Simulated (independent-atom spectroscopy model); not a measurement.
## Simulated characterisation of LaB₆

Density 4.711 g/cm³ (from a cell in the Crystallography Open Database); formula mass 204 g/mol; mass fractions La 68.2 %, B 31.8 %.

**X-ray fluorescence.** Simulated primary fluorescence of a thick homogeneous sample (Sherman equation, xraylib cascade cross sections); no secondary enhancement or detector response. Only a fixed set of main lines is modelled (Kα, Kβ; from Sc Lℓ, Lη, Lα, Lβ1-4,6,15, Lγ1-3; from Gd Mα and Mβ, which are rough), and Siegbahn partners within 80 eV are merged at their weighted mean. Lines under 1 keV or 0.3 % are left out.

Conditions: 59.54 keV photons, incidence 45°, take-off 45° from the surface.

```tsv
energy (keV)	assignment	relative intensity	depth (μm)
4.649	La Lα1,2	0.64	6.8
5.042	La Lβ1	0.41	8.3
33.034	La Kα2	53.6	130
33.442	La Kα1	100.0	130
37.720	La Kβ3	11.5	150
37.801	La Kβ1	22.4	150
38.728	La Kβ2	7.5	150
```

The depth is the 1/e sampling depth of each line in this geometry.

**Electron-excited X-ray lines.** Calculated thin-foil intensities (RBEB ionisation, xraylib yields and rates) for an ideal detector. Only a fixed set of main lines is modelled (Kα, Kβ; from Sc Lℓ, Lη, Lα, Lβ1-4,6,15, Lγ1-3; from Gd Mα and Mβ, which are rough), and Siegbahn partners within 80 eV are merged at their weighted mean. Lines under 0.5 % are left out.

Conditions: 120 keV beam, spectrum up to 40 keV.

Peaks as energy (keV) (assignment, relative intensity): 0.183 (B Kα1,2, 100.0), 4.121 (La Lℓ, 1.8), 4.529 (La Lη, 0.58), 4.649 (La Lα1,2, 47.5), 5.042 (La Lβ1, 21.0), 5.062 (La Lβ4, 3.2), 5.143 (La Lβ3, 4.9), 5.384 (La Lβ2,15, 7.8), 5.792 (La Lγ1, 3.5), 6.069 (La Lγ2,3, 1.9), 33.034 (La Kα2, 2.3), 33.442 (La Kα1, 4.3), 37.801 (La Kβ1, 0.84).

**Electron mean free paths.** Calculated: TPP-2M for λ, Dirac partial waves of free atoms for elastic scattering, and the effective attenuation length L = λ(1 − 0.738 ω), ω being the single-scattering albedo. The TPP-2M gap parameter is set to 0, which shortens the paths if the solid is an insulator. Both formulas are extrapolated above 2 keV.

TPP-2M valence count per formula unit: 27; free-electron plasmon energy 22.8 eV.

| energy (eV) | inelastic λ (nm) | elastic (nm) | transport (nm) | albedo | attenuation length (nm) |
| --- | --- | --- | --- | --- | --- |
| 100 | 0.508 | 0.225 | 0.838 | 0.378 | 0.367 |
| 165 | 0.613 | 0.310 | 1.37 | 0.309 | 0.473 |
| 200 | 0.675 | 0.351 | 1.61 | 0.296 | 0.528 |
| 700 | 1.52 | 0.784 | 5.75 | 0.209 | 1.29 |
| 1000 | 1.98 | 1.00 | 8.80 | 0.184 | 1.71 |
| 3000 | 4.73 | 2.15 | 37.6 | 0.112 | 4.34 |
| 3870 | 5.83 | 2.58 | 54.2 | 0.097 | 5.41 |
| 10000 | 12.9 | 5.07 | 221 | 0.055 | 12.4 |
